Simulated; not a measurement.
## Co2Ru3 and its competing phases

Method: DFT PBE, scalar-relativistic, plane waves, PAW. Settings: cutoff 420 eV, Γ-centred meshes spaced at most about 0.3 Å⁻¹, and about 0.25 Å⁻¹ or finer for metals (2π included), Gaussian smearing. Spin is collinear.

Energies over the elements count from the elements' standard structures at the same level, with no fitted energy shifts.

All energies are static (0 K, no zero-point motion). Another magnetic order may lie lower.

The competitors are the elements and 3 reference phases of this chemical system (from databases or known types: Co3Ru, Co4Ru, CoRu), relaxed at the same level; other known phases may be missing.

The candidate was reached from: Co and Ru ordered on fcc sites.

Space group R-3m:H (No. 166). a = 2.651 Å, b = 2.651 Å, c = 31.712 Å, α = 90.00°, β = 90.00°, γ = 120.00°
```tsv
atom	site	symmetry	x	y	z
Co	6c	3m	0.3333	0.6667	0.8638
Ru	6c	3m	0.6667	0.3333	0.7358
Ru	3a	-3m	0.0000	0.0000	0.0000
```

Q: Is it stable, and against what?

A: Not stable. Its formation energy is 0.161 eV/atom. The lowest competing mixture at this composition is this:

```tsv
phase	space group	source	share of atoms	ΔE_f (eV/atom)
Co	-	element	0.4000	-0.0005
Ru	-	element	0.6000	0.000
```

The lowest database cell of Co (-0.0005) lies slightly below the reference, hence the non-zero entry.

The mixture lies at 0.000 eV/atom, and the candidate lies 161 meV/atom above it. The candidate matches no cell in the subsets of the Crystallography Open Database and the Materials Project at hand. It is metastable at best. Whether it is a true minimum wasn't tested by phonons. It carries parallel moments up to 1.7 μB.
